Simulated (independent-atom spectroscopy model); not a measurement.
Simulated ion backscattering from a thin film (Rutherford cross sections with L'Ecuyer screening, mean atomic weights, no energy loss or resonances); ideal resolution, and atoms about as light as the ion give no peak. Conditions: 2 MeV ⁷Li ions, scattering angle 150°.

Problem. Which composition gives this spectrum?

| energy (keV) | relative intensity |
| --- | --- |
| 39 | 5.8 |
| 1238 | 100.0 |

In this model the signal per atom, relative to the largest, is 0.00486 for the peak at 39, 1.00 for the peak at 1238.

A. MnBe₃
B. MnBe₂
C. MnBe₁₂
D. Mn₂Be₁₁

Solution. C. Assignments: 39 Be, 1238 Mn. Intensity over signal per atom gives Be 5.8/0.00486 ≈ 1200, Mn 100.0/1.00 ≈ 100, in the ratio 12 : 1.
